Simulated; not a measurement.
## AlH₃ and its competing phases

Level of theory: DFT PBE, scalar-relativistic, plane waves, PAW. Settings: cutoff 420 eV, Γ-centred meshes spaced at most about 0.3 Å⁻¹ (2π included), Gaussian smearing. No spin polarisation.

Formation energies are uncorrected and refer to the elements' standard structures at the same level (H₂ as a molecule).

These are static total energies at zero pressure. With hydrogen, zero-point motion can shift formation energies by some tens of meV/atom.

The competitors are the elements and 1 reference phase of this chemical system (from databases or known types: AlH3), relaxed at the same level; other known phases may be missing.

The candidate was reached from: 6-connected net, bridging atoms on its edges.

```cif
data_structure
_symmetry_space_group_name_H-M 'P 1'
_symmetry_Int_Tables_number 1
_cell_length_a 5.1338
_cell_length_b 5.1338
_cell_length_c 5.1338
_cell_angle_alpha 96.225
_cell_angle_beta 96.225
_cell_angle_gamma 141.547
_cell_volume 79.45
loop_
_atom_site_label
_atom_site_type_symbol
_atom_site_fract_x
_atom_site_fract_y
_atom_site_fract_z
_atom_site_occupancy
Al1 Al 0.00000 0.00000 0.00000 1
Al2 Al 0.75000 0.25000 0.50000 1
H1 H 0.50000 0.50000 0.00000 1
H2 H 0.87500 0.62500 0.75000 1
H3 H 0.87500 0.12500 0.25000 1
H4 H 0.87500 0.12500 0.75000 1
H5 H 0.37500 0.12500 0.25000 1
H6 H 0.25000 0.75000 0.50000 1
```

**Question.** Is it stable, and against what?

**Answer.** Not the lowest form: another structure of the same formula lies lower. Its formation energy is 0.132 eV/atom. The lowest competing phase at this composition is this:

```json
{"phase": "AlH3", "space group": "R-3c (No. 167)", "source": "Materials Project", "share of atoms": "1.0000", "ΔE_f (eV/atom)": "-0.003"}
```

The candidate lies 135 meV/atom above this phase (134 meV/atom from unrounded values). The candidate matches no cell in the subsets of the Crystallography Open Database and the Materials Project at hand. It is metastable at best. Whether it is a true minimum wasn't tested by phonons.
